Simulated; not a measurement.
Ta2Se in space group P4/nmm (No. 129; Ta on 2c, Ta on 2c, Se on 2c) is relaxed with LDA (plane waves, PAW). What lattice parameters of the conventional cell result?

a = 3.335 Å, c = 9.684 Å.

Give the free coordinates with the occupied sites.

In one choice of origin and axes:

| atom | site | symmetry | x | y | z |
|---|---|---|---|---|---|
| Ta | 2c | 4mm | 0.0000 | 0.5000 | 0.2440 |
| Ta | 2c | 4mm | 0.5000 | 0.0000 | 0.0767 |
| Se | 2c | 4mm | 0.5000 | 0.0000 | 0.3666 |

Is it a metal or does it have a gap at this level?

No gap at this level.

The first step of the workflow began from a Materials Project structure, measured or hypothetical; the Crystallography Open Database files this formula in space group No. 129, but the cells were not matched. Whether it is the stable phase at ambient conditions was not checked. Symmetry was held in the LDA relaxation; whether a distortion lowers the energy is not shown. The run is not spin-polarised. A crystal of weakly bound layers computed without a dispersion correction: the cell and the soft elastic constants depend strongly on that. Spin–orbit coupling is left out wherever it is not named.

Potentials: the later of the program's two PAW sets.
